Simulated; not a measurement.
Bi:
```yaml
crystal:
  lattice:
    - [2.24676, 1.29717, 3.83313]
    - [-2.24676, 1.29717, 3.83313]
    - [0.00000, -2.59433, 3.83313]
  atoms:
    - { symbol: Bi, position: [0.23717, 0.23717, 0.23717] }
    - { symbol: Bi, position: [0.76283, 0.76283, 0.76283] }
```

Relaxed with LDA. Special points in fractions of this cell's reciprocal vectors: Γ (0.000, 0.000, 0.000); T (0.500, 0.500, 0.500); H2 (0.757, 0.243, 0.500); H0 (0.500, -0.243, 0.243); L (0.500, 0.000, 0.000); S0 (0.372, -0.372, 0.000); S2 (0.628, 0.000, 0.372); F (0.500, 0.000, 0.500).

Q: List the band energies nearest the Fermi level at these points for the unnamed program at the LDA level (PAW).

A: In eV from the Fermi level; about four levels below and three above (degenerate sets whole), none deeper than 8.9 eV; points with the same levels are listed once.

```json
[
 {"k": "Γ", "below": "-7.41 -1.54 -1.31 -1.31", "above": "2.79 3.09 3.09"},
 {"k": "T", "below": "-0.85 -0.55 -0.55", "above": "0.47 0.47 0.56"},
 {"k": "H2", "below": "-4.32 -4.27 -0.28", "above": "0.65 5.18 5.19"},
 {"k": "L", "below": "-1.14 -1.03 -0.29 -0.25", "above": "0.36 0.75 7.82"},
 {"k": "S0", "below": "-4.65 -2.63 -2.60", "above": "3.17 3.24 4.65"},
 {"k": "F", "below": "-5.01 -3.22 -3.10", "above": "2.45 5.15 5.47"}
]
```

Space group R-3m (A7 (α-As type)). Symmetry was held in the LDA relaxation. The Fermi level of a semimetal is unsure by some 0.05 eV on such meshes. Spin–orbit coupling is left out wherever it is not named.

Potentials: the earlier of the program's two PAW sets. The files were generated under PBE; for other functionals the program regenerates the frozen cores, and for LDA and PBEsol the local potential too.
